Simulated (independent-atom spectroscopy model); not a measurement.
Fe₂P₂O₇: core-loss edges

Material: Fe₂P₂O₇, density 3.877 g/cm³ (from a cell in the Crystallography Open Database). Calculated core-loss signals from Born partial cross sections, each subshell integrated from its own tabulated edge; fine structure, white lines and giant resonances are missing. The tabulated P 2p energy lies about 5 eV above that of elemental phosphorus, near the values of phosphates. Listed are K, p, d and f edges from 35 to 3200 eV; where a pair is split by more than 0.35 of the window only the lower edge is given, and overlap of windows is ignored.

Conditions: 200 keV beam, collection semi-angle 10 mrad, window 50 eV.

```csv
edge (eV),assignment,relative intensity,cross section (b)
53,"Fe M2,3",54.1,20600
135,"P L2,3",100.0,38000
532,O K,7.0,755
707,"Fe L2,3",3.2,1220
2146,P K,0.046,17.4
```
